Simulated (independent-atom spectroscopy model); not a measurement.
Model calculation of the refractive index n = 1 − δ + i β from Henke atomic scattering factors, independent atoms; the tables cover 30 eV to 30 keV.

The intended calculation: Na₂NiAsCO₇, density 3.123 g/cm³, photon energy 676.8 eV.

Question: This was typed. What does the program do?

```yaml
formula: Na2NiAsCO7
density: 3.123   # g/cm3
photon_energy: 0.6768   # eV
```

Answer: It refuses the input: photon energy outside the tables. The energy was typed in keV where eV is read. The sound input gives δ = 1.078e-03 and β = 3.169e-04.
